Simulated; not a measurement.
### Question
Each is relaxed and computed with an electronic-structure code at the r²SCAN level (PAW). Which is the only one with a gap?
(A) LaCo2As2, I4/mmm (La on 2a, Co on 4d, As on 4e)
(B) La2AlGe, Amm2 (La on 2a, La on 2b, Al on 2a, Ge on 2b)
(C) LaN, zinc blende
(D) LaSb, rock salt

### Answer
C, LaN, zinc blende. LaN: gap 1.51 eV (indirect); LaCo2As2: metal; LaSb: metal; La2AlGe: metal. Spin orders computed, not proven ground states: LaCo2As2, I4/mmm (La on 2a, Co on 4d, As on 4e) ferromagnetic. Typed or built starts, not in the databases checked: LaN, zinc blende. Standing as an ambient phase not checked: LaCo2As2, I4/mmm (La on 2a, Co on 4d, As on 4e); LaSb, rock salt; La2AlGe, Amm2 (La on 2a, La on 2b, Al on 2a, Ge on 2b). Perhaps ordered models of mixed-site phases: La2AlGe, Amm2 (La on 2a, La on 2b, Al on 2a, Ge on 2b). All cells were relaxed under the symmetry of their starts (and spin orders); stability against distortions was not tested throughout. Scalar-relativistic: spin–orbit coupling is off unless named, which matters more the heavier the elements.

Potentials: the later of the program's two PAW sets.
